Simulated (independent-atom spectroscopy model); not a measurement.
Neutron scattering length density of ErCo₂Ge₂

Material: ErCo₂Ge₂, density 9.371 g/cm³ (from a DFT-relaxed cell). Calculated from tabulated bound coherent scattering lengths (real part) and cross sections, with absorption scaled as 1/v; nuclear scattering only. The compound holds a resonant absorber, so the scattering length and the 1/v rule are uncertain.

Wavelength 10 Å.

- Scattering length density: 3.82 × 10⁻⁶ Å⁻²
- Absorption coefficient: 17.3 cm⁻¹
- Incoherent coefficient: 0.145 cm⁻¹
- N × coherent cross section (no crystal structure): 0.341 cm⁻¹
- 1/e length, absorption and incoherent: 0.572 mm
- X-ray scattering length density at Cu Kα (rₑNΣf₁, Henke): 62.7 × 10⁻⁶ Å⁻²
